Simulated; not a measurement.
Given:

SnTe (rock salt)

```
SnTe
1.0
    0.00000     3.20463     3.20463
    3.20463     0.00000     3.20463
    3.20463     3.20463     0.00000
Te Sn
1 1
Direct
  0.00000   0.00000   0.00000
  0.50000   0.50000   0.50000
```

In each cell atom 1 (Te, nearest neighbour Sn at 3.205 Å; its periodic images, 4.5 Å or more away, move with it) moves by s·(0.000, 0.000, 1.000) (along Cartesian z), the rest being held.

The numbers are results of PBE (plane waves to 420 eV, PAW, scalar-relativistic), not measurements. k mesh 10×10×10 (Γ-centred), Fermi-Dirac smearing 0.05 eV. Energies are smeared free energies. SnTe was relaxed with its symmetry unable to fall. Spin-orbit coupling is left out, though Te is heavy. The PAW data are the program's earlier set. The zero of ΔE is the undisplaced structure.

The scan covers s from -0.640 to 0.640 Å in 11 points.

Question: Is the energy the same for equal positive and negative displacements?

Answer: Even: the same for both signs. With its periodic images moving along, the atom's site symmetry in this cell is m-3m.

Question: What is the energy change at s = 0.640 Å?

Answer: 495.3 meV/cell.

Question: What force acts on the atom along the line at s = -0.640 Å?

Answer: 2.96 eV/Å.

(For displaced atoms, the force is minus the slope of the energy, and its curvature is a force constant, which sets phonon frequencies.)
